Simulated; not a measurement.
According to r²SCAN (plane waves, PAW), C in the trigonal phase (R-3m; C on 6c, C on 6c, C on 6c) relaxes to a = 2.508 Å, c = 18.674 Å. C on 6c has 4 nearest neighbours from 1.54 Å (tetrahedral); C on 6c has 4 nearest neighbours from 1.54 Å (tetrahedral); C on 6c has 4 nearest neighbours from 1.54 Å (tetrahedral).

It is gapped at this level: 4.71 eV (indirect). The screened hybrid HSE06 puts the gap at 5.68 eV. Electrons at the band edge weigh 0.21, 0.77, 1.9 mₑ (principal values).

The bulk modulus is 450 GPa. The relaxed-ion elastic constants in GPa are C11 = 1230, C12 = 92.8, C13 = 24.2, C14 = 15.0, C33 = 1310, C44 = 499. The elastic constants imply a Debye temperature near 2280 K.

The start of the workflow was typed in or built on a structure type; the Crystallography Open Database files this formula in space group No. 166, but the cells were not matched. It is not the phase usual at ambient conditions (space group No. 194, 227). The r²SCAN relaxation kept the symmetry of its start; its stability against distortions is not shown here.

Potentials: the earlier of the program's two PAW sets. The files were generated under PBE; for other functionals the program regenerates the frozen cores, and for LDA and PBEsol the local potential too.
